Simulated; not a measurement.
Consider the following.

Relaxed hypothetical YSi (rock salt):

```
CELL_PARAMETERS angstrom
      0.00000     5.74332     5.74332
      2.87166     2.87166     5.74332
      2.87166     2.87166     0.00000
ATOMIC_POSITIONS crystal
  Si 0.00000 0.00000 0.00000
  Si 0.50000 0.00000 0.00000
  Y  0.00000 0.50000 0.50000
  Y  0.50000 0.50000 0.50000
```

The atoms are displaced by Q × the pattern below (from a DFPT mode at X = (0.5, 0.5, 0.0), largest move 1; Q in Å), at fixed cell. (q is in reciprocal vectors of the primitive cell; the cell shown is doubled to hold the pattern.)

```csv
atom,x,y,z
Si1,0.000,0.000,1.000
Si2,0.000,0.000,-1.000
Y3,0.000,0.000,-0.323
Y4,0.000,0.000,0.323
```

The numbers are results of PBEsol (plane waves to 420 eV, PAW, scalar-relativistic), not measurements. k mesh 14×14×14 (Γ-centred), Fermi-Dirac smearing 0.05 eV. E stands for the smeared free energy. With partly filled bands, energies and forces of such displacements shift with the k mesh and the smearing. YSi is run without spin polarisation. YSi was placed on the rocksalt prototype; in this space group it isn't among the measured cells at hand, so it is a hypothetical phase, unless it forms under other conditions. YSi was relaxed with its symmetry unable to fall. The zero of ΔE is the undisplaced structure.

The scan covers Q from -0.180 to 0.180 Å in 13 points.

Problem. Which space group does the distorted structure have?

Solution. P4/nmm (No. 129), lowered from Fm-3m.

Problem. Is this a single well or a double well?

Solution. A single well with its minimum at or next to zero displacement.

Problem. What is the energy change at Q = 0.180 Å?

Solution. 362 meV/cell.

Problem. What harmonic wavenumber does the curvature at Q = 0 give?

Solution. 280 cm⁻¹.

(For displaced atoms, the force is minus the slope of the energy, and its curvature is a force constant, which sets phonon frequencies.)
